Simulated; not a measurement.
TiS2 (CdI2 type)

```yaml
crystal:
  lattice:
    - [3.40998, 0.00000, 0.00000]
    - [-1.70499, 2.95313, 0.00000]
    - [0.00000, 0.00000, 5.74070]
  atoms:
    - { symbol: Ti, position: [0.00000, 0.00000, 0.00000] }
    - { symbol: S, position: [0.33333, 0.66667, 0.24491] }
    - { symbol: S, position: [0.66667, 0.33333, 0.75509] }
```

The slice is a (-1 1 0 2) plane (indices of the conventional cell) through the point (0.000, 0.000, 0.000) (fractional), spanned by u = [110] and v = [1 -1 1] in vectors of this cell: u (3.41 Å) and v (8.24 Å, at 90° to u). It covers one period; positions are fractions (u, v).

All values below come from r2SCAN+rVV10 (plane waves to 500 eV, PAW, scalar-relativistic). k mesh 16×16×8. Inside the PAW spheres the values are not all-electron values, and peaks at nuclei hang on which shells count as valence. TiS2 is run without spin polarisation. TiS2 was relaxed with its symmetry unable to fall.

Task: Predict the map of the valence electron density on the slice.

Result: 
```
|@@%+-----+%@|
|%#*=-----=*#|
|*+=--:::--=+|
|++=--:::--=+|
|+++=-:::-=++|
|**+=-:::-=+*|
|***+=-:-=+**|
|***+=-:-=+**|
|***+=-:-=+**|
|**+=-:::-=+*|
|++==:...:==+|
|==-:.. ..:-=|
|:::..   ..::|
|::..     ..:|
|:::..   ..::|
|==-:.. ..:-=|
|++==:...:==+|
|**+=-:::-=+*|
|***+=-:-=+**|
|***+=-:-=+**|
|***+=-:-=+**|
|**+=-:::-=+*|
|+++=-:::-=++|
|++=--:::--=+|
|*+=--:::--=+|
|%#*=-----=*#|
|@@%+-----+%@|
|@@%+=---=+%@|
```
Scale: ten equal steps from -1.86 (start of ' ') to 1.00 (end of '@'), in the order ' .:-=+*#%@'. Values: log₁₀ of the valence density in e/Å³. The map has 12 points along u (one character each, u = 0 at the left) and 28 along v (v = 0 in the bottom row). The scale is logarithmic, as a density can span decades between atoms and voids.
